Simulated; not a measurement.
GdAg (nearly CsCl type, P4/mmm) under volume change, r²SCAN in a plane-wave PAW code, shape and atoms relaxed at each volume.

```tsv
V (Å³/atom)	E − E(relaxed) (meV/atom)	P (GPa)
22.933	20.5	4.75
23.665	4.9	2.18
24.397	0.0	0.00
25.129	4.4	-1.86
25.861	16.6	-3.44
```

Problem. What does a third-order Birch–Murnaghan fit give for V₀, B₀ and B′?

Solution. V₀ = 24.40 Å³/atom, B₀ = 67.1 GPa, B′ = 4.4.

The workflow started from a Materials Project entry (that database holds measured and hypothetical structures alike); the Crystallography Open Database files this formula in space group No. 221, but the cells were not matched. Its standing as an ambient phase is unchecked. The cell lies within 0.15 Å of space group Pm-3m (CsCl type), so the lower symmetry may be a remainder of the relaxation or due to the spin order. Symmetry was held in the r²SCAN relaxation, as lowered by the spin order; its stability against distortions is not shown here. Magnetic state: antiferromagnetic, chosen from 3 collinear starts compared on coarse meshes (ties went to the first, and starts can fall back to one state), not a proven ground state. Caveat: open 4f shells can settle in a state that is not the lowest. Other orbital occupations within this spin state were not tried. No Hubbard U is applied. Spin–orbit coupling is left out wherever it is not named.

Potentials: the later of the program's two PAW sets.
